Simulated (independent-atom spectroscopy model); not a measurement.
**X-ray reflectivity of Al₂O₃ / SiC**

Calculated: specular X-ray reflectivity by Parratt recursion with Névot-Croce roughness and Henke factors; no beam divergence or background; θ is the grazing angle of incidence, not 2θ. Photon energy 6930.3 eV; layers from the top.

```csv
layer,density (g/cm³),thickness (nm),roughness of its top (nm)
Al₂O₃,3.62,24.8,0.63
SiC,3.21,substrate,0.82
```

| θ (°) | log₁₀ R |
| --- | --- |
| 0.1 | 0.00 |
| 0.15 | -0.01 |
| 0.2 | -0.01 |
| 0.25 | -0.02 |
| 0.3 | -0.04 |
| 0.35 | -0.70 |
| 0.4 | -1.28 |
| 0.45 | -1.46 |
| 0.5 | -1.88 |
| 0.55 | -2.08 |
| 0.6 | -2.15 |
| 0.65 | -2.41 |
| 0.7 | -2.67 |
| 0.75 | -2.71 |
| 0.8 | -2.80 |
| 0.85 | -3.04 |
| 0.9 | -3.21 |
| 0.95 | -3.22 |
| 1 | -3.33 |
| 1.05 | -3.54 |
| 1.1 | -3.67 |
| 1.15 | -3.68 |
| 1.2 | -3.78 |
| 1.25 | -3.97 |
| 1.3 | -4.09 |
| 1.35 | -4.10 |
| 1.4 | -4.19 |
| 1.45 | -4.37 |
| 1.5 | -4.48 |
| 1.55 | -4.51 |
| 1.6 | -4.59 |
| 1.65 | -4.76 |
| 1.7 | -4.87 |
| 1.75 | -4.90 |
| 1.8 | -4.98 |
| 1.85 | -5.13 |
| 1.9 | -5.25 |
| 1.95 | -5.29 |
| 2 | -5.37 |
| 2.05 | -5.51 |
| 2.1 | -5.63 |
| 2.15 | -5.68 |
| 2.2 | -5.75 |
| 2.25 | -5.89 |
| 2.3 | -6.01 |
| 2.35 | -6.07 |
| 2.4 | -6.15 |
| 2.45 | -6.28 |
| 2.5 | -6.40 |
| 2.55 | -6.47 |
| 2.6 | -6.55 |
| 2.65 | -6.67 |
| 2.7 | -6.80 |
| 2.75 | -6.88 |
| 2.8 | -6.97 |
| 2.85 | -7.08 |
| 2.9 | -7.21 |
| 2.95 | -7.30 |
| 3 | -7.39 |
| 3.05 | -7.51 |

The reflectivity stays below one half from 0.35° on. Away from its ends the grid shows no minima deeper than 0.02 in log₁₀ R, and log₁₀ R is -7.5 at 3.05°.
